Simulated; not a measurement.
Task: Tb in space group P6_3/mmc (No. 194; Tb on 4f, Tb on 2b) is relaxed with DFT-PBE+D3(BJ) with PAW potentials. What lattice parameters of the conventional cell result?

Result: a = 3.489 Å, c = 16.994 Å.

These are the values of the symmetrised cell.

The workflow started from a Materials Project entry (that database holds measured and hypothetical structures alike). Its sites differ from those of the usual phase in this space group: another stacking or structure type. The cell was relaxed with PBE+D3(BJ) under the symmetry of its start, as lowered by the spin order; whether a distortion lowers the energy is not shown. Spin order of the final state: ferrimagnetic, the only order run, not a proven ground state. Caveat: open 4f shells can settle in a state that is not the lowest. No Hubbard U is applied. The pairwise dispersion correction was not fitted to metals. Axis ratios of metals converge slowly with the k-mesh, so a and c are less sure than the volume. Scalar-relativistic: spin–orbit coupling is off unless named, which matters more the heavier the elements.

Potentials: the later of the program's two PAW sets.
